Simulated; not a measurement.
**How settings move the G0W0 gap of YSb (zincblende)**

YSb (zincblende), relaxed with r2SCAN; one-shot G0W0 without spin-orbit coupling. Values at 0 K without nuclear motion; spin polarisation is off, and the phase may be a hypothetical one.

```cif
data_structure
_symmetry_space_group_name_H-M 'F-43m'
_symmetry_Int_Tables_number 216
_cell_length_a 6.9365
_cell_length_b 6.9365
_cell_length_c 6.9365
_cell_angle_alpha 90.000
_cell_angle_beta 90.000
_cell_angle_gamma 90.000
_cell_volume 333.75
loop_
_atom_site_label
_atom_site_type_symbol
_atom_site_symmetry_multiplicity
_atom_site_Wyckoff_symbol
_atom_site_fract_x
_atom_site_fract_y
_atom_site_fract_z
_atom_site_occupancy
Y1 Y 4 a 0.00000 0.00000 0.00000 1
Sb1 Sb 4 d 0.25000 0.25000 0.75000 1
```

Gaps are read over the mesh points alone. G0W0 here is at a finite number of bands, screening cutoff and k mesh, not at the basis limit.
```json
{"start": "PBE", "potentials": "PAW", "frequency model": "contour deformation", "mesh": "4×4×4", "empty bands": "189", "screening cutoff (eV)": "100", "Kohn-Sham gap (eV)": "1.46", "G0W0 gap (eV)": "2.13"}
{"start": "PBE", "potentials": "PAW", "frequency model": "contour deformation", "mesh": "4×4×4", "empty bands": "457", "screening cutoff (eV)": "180", "Kohn-Sham gap (eV)": "1.46", "G0W0 gap (eV)": "2.18"}
{"start": "PBE", "potentials": "PAW", "frequency model": "contour deformation", "mesh": "4×4×4", "empty bands": "887", "screening cutoff (eV)": "260", "Kohn-Sham gap (eV)": "1.46", "G0W0 gap (eV)": "2.21"}
{"start": "HSE06", "potentials": "PAW", "frequency model": "contour deformation", "mesh": "4×4×4", "empty bands": "457", "screening cutoff (eV)": "180", "Kohn-Sham gap (eV)": "2.10", "G0W0 gap (eV)": "2.49"}
{"start": "r2SCAN", "potentials": "PAW", "frequency model": "contour deformation", "mesh": "4×4×4", "empty bands": "457", "screening cutoff (eV)": "180", "Kohn-Sham gap (eV)": "1.75", "G0W0 gap (eV)": "2.34"}
{"start": "PBE0", "potentials": "PAW", "frequency model": "contour deformation", "mesh": "4×4×4", "empty bands": "457", "screening cutoff (eV)": "180", "Kohn-Sham gap (eV)": "2.77", "G0W0 gap (eV)": "2.71"}
{"start": "PBE", "potentials": "PAW", "frequency model": "Godby-Needs pole", "mesh": "4×4×4", "empty bands": "457", "screening cutoff (eV)": "180", "Kohn-Sham gap (eV)": "1.46", "G0W0 gap (eV)": "2.17"}
{"start": "PBE", "potentials": "PAW", "frequency model": "contour deformation", "mesh": "6×6×6", "empty bands": "135", "screening cutoff (eV)": "80", "Kohn-Sham gap (eV)": "1.46", "G0W0 gap (eV)": "2.09"}
{"start": "PBE", "potentials": "norm-conserving", "frequency model": "contour deformation", "mesh": "4×4×4", "empty bands": "457", "screening cutoff (eV)": "180", "Kohn-Sham gap (eV)": "1.46", "G0W0 gap (eV)": "2.17"}
```

The quasiparticle gap on this mesh is 2.21 eV (direct at X), against 1.46 eV from PBE: +0.75 eV. Renormalisation factors Z lie between 0.68 and 0.75.

Raising bands and cutoff together moves the gap by +0.05 eV (100 to 180 eV), then +0.03 eV (180 to 260 eV); the last step is small, which bounds nothing strictly. Starting from HSE06 (2.10 eV against PBE's 1.46 eV) gives 2.49 eV, +0.31 eV from G0W0@PBE at the same screening cutoff. Starting from r2SCAN (1.75 eV against PBE's 1.46 eV) gives 2.34 eV, +0.16 eV from G0W0@PBE at the same screening cutoff. Starting from PBE0 (2.77 eV against PBE's 1.46 eV) gives 2.71 eV, +0.53 eV from G0W0@PBE at the same screening cutoff. The Godby-Needs plasmon pole differs from contour deformation by -0.01 eV. Norm-conserving potentials (wave cutoff 1088 eV against 420 eV) shift the quasiparticle gap by -0.01 eV and the PBE gap by 0.00 eV. r2SCAN runs take a wave cutoff of 500 eV.

The program warns that the k mesh is coarse for exact exchange in some of these runs, so their gaps aren't converged.

Run times: 9 timed runs behind this (inputs of 2 atoms) took 15 to 70 s of wall time each (median 27 s), on one NVIDIA H100 GPU, with 2 threads of AMD EPYC 7R13 (Zen 3). The hosts were shared, so the times are rough. The program was a development build.
